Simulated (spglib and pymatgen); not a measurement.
Space group P2₁3 (No. 198); a = b = c = 4.709 Å, α = β = γ = 90.00°

```json
[
 {"atom": "Si", "site": "4a", "symmetry": ".3.", "x": "0.8376", "y": "0.8376", "z": "0.8376"},
 {"atom": "Ru", "site": "4a", "symmetry": ".3.", "x": "0.1294", "y": "0.1294", "z": "0.1294"}
]
```

Compute the powder pattern for Fe Kα radiation (λ = 1.93735 Å).

Simulated powder pattern, Fe Kα, λ = 1.93735 Å (kinematic, ideal powder, no thermal factors, no anomalous dispersion; the 30 strongest lines at most, above 1 %, up to 2θ = 90°):

```json
[
 {"2θ (°)": "33.83", "d (Å)": "3.329", "I/Imax (%)": "46", "hkl": "(110)"},
 {"2θ (°)": "41.75", "d (Å)": "2.719", "I/Imax (%)": "22", "hkl": "(111)"},
 {"2θ (°)": "48.59", "d (Å)": "2.354", "I/Imax (%)": "1.9", "hkl": "(200)"},
 {"2θ (°)": "54.78", "d (Å)": "2.106", "I/Imax (%)": "100", "hkl": "(210)+(201)"},
 {"2θ (°)": "60.52", "d (Å)": "1.922", "I/Imax (%)": "46", "hkl": "(211)"},
 {"2θ (°)": "76.22", "d (Å)": "1.570", "I/Imax (%)": "1.2", "hkl": "(221)"},
 {"2θ (°)": "81.17", "d (Å)": "1.489", "I/Imax (%)": "8.0", "hkl": "(310)+(301)"},
 {"2θ (°)": "86.05", "d (Å)": "1.420", "I/Imax (%)": "15", "hkl": "(311)"}
]
```

The structure is the DFT-relaxed one (GGA, GGA+U or r2SCAN) of Materials Project entry mp-189. (spglib and pymatgen; tolerance 0.01 Å.)
